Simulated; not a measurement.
VPt₃:
```yaml
crystal:
  lattice:
    - [3.89912, 0.00000, 0.00000]
    - [0.00000, 3.89912, 0.00000]
    - [0.00000, 0.00000, 3.89912]
  atoms:
    - { symbol: V, position: [0.00000, 0.00000, 0.00000] }
    - { symbol: Pt, position: [0.50000, 0.50000, 0.00000] }
    - { symbol: Pt, position: [0.00000, 0.50000, 0.50000] }
    - { symbol: Pt, position: [0.50000, 0.00000, 0.50000] }
```

Relaxed with r²SCAN. The run started spin-polarised and ended ferromagnetic. Special points in fractions of this cell's reciprocal vectors: Γ (0.000, 0.000, 0.000); X (0.000, 0.500, 0.000); M (0.500, 0.500, 0.000); R (0.500, 0.500, 0.500).

**Question.** List the band energies nearest the Fermi level at these points for DFT-r²SCAN with PAW potentials.

**Answer.** In eV from the Fermi level; about four levels below and three above (degenerate sets whole), none deeper than 8.9 eV; points with the same levels are listed once.

```csv
k,below,above
Γ ↑,-3.32 -3.32 -3.32 -1.53 -1.53 -0.17,0.41 0.41 0.47 0.47 0.47
X ↑,-0.72 -0.35 -0.35 -0.18,0.48 1.65 7.71
M ↑,-1.86 -0.92 0.00 0.00,1.96 1.96 2.54
R ↑,-0.44 -0.44 -0.44 -0.06 -0.06 -0.06,0.50 0.50 1.06 1.06 1.06
Γ ↓,-3.32 -3.32 -3.32 -1.43 -1.43 -0.16,0.34 0.34 0.34
X ↓,-2.47 -2.47 -2.33 -1.16,0.34 0.76 0.76
M ↓,-2.93 -2.08 -2.04 -1.37,1.18 1.18 1.92 1.92
R ↓,-0.25 -0.25 -0.25 -0.14 -0.14 -0.14,1.92 1.92 1.92
```

Space group Pm-3m (Cu3Au type). The workflow started from a Materials Project entry (that database holds measured and hypothetical structures alike); the Crystallography Open Database files this formula in space group No. 221, but the cells were not matched. Its standing as an ambient phase is unchecked. The r²SCAN relaxation kept the symmetry of its start; whether a distortion lowers the energy is not shown. Spin order of the final state: ferromagnetic, chosen from 3 collinear starts compared on coarse meshes (ties went to the first, and starts can fall back to one state), not a proven ground state. Other orbital occupations within this spin state were not tried. Point labels follow the cell and symmetry of the run. Scalar-relativistic: spin–orbit coupling is off unless named, which matters more the heavier the elements.

Potentials: the later of the program's two PAW sets.
